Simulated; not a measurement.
Values for one crystal, relaxed and computed with plane-wave PAW r²SCAN; other levels are named.

```yaml
volume_per_atom: 10.64 Å³
band_gap: 1.49 eV (indirect)
Bulk modulus (Birch–Murnaghan fit): 125 GPa
HSE06 gap on the r²SCAN cell: 1.99 eV
valence_band_maximum: on the M–S line, 44 % of the way from M
Formation energy from the elements (no fitted shifts): -0.92 eV/atom
hole_effective_mass: 0.41, 1.5, 21 mₑ (principal values)
```

### Question
Pick the material that matches.
A) BeS, P6_422 (Be on 3c, S on 3d)
B) Mg2BeN2, I4/mmm (Mg on 4e, Be on 2a, N on 4e)
C) Ta3N5, Cmcm (Pearson symbol oS32)
D) ScAlN2, P3m1 (Sc on 1b, N on 1b, Al on 1c, N on 1c)

### Answer
B, Mg2BeN2, I4/mmm (Mg on 4e, Be on 2a, N on 4e)

The start of the workflow was typed in or built on a structure type; neither database checked (COD, Materials Project) lists it. Its standing as an ambient phase is unchecked. Symmetry was held in the r²SCAN relaxation; whether a distortion lowers the energy is not shown. The references are the lowest solids computed at this level, not always the standard phases (solids in place of the gases).

Potentials: the earlier of the program's two PAW sets. The files were generated under PBE; for other functionals the program regenerates the frozen cores, and for LDA and PBEsol the local potential too.
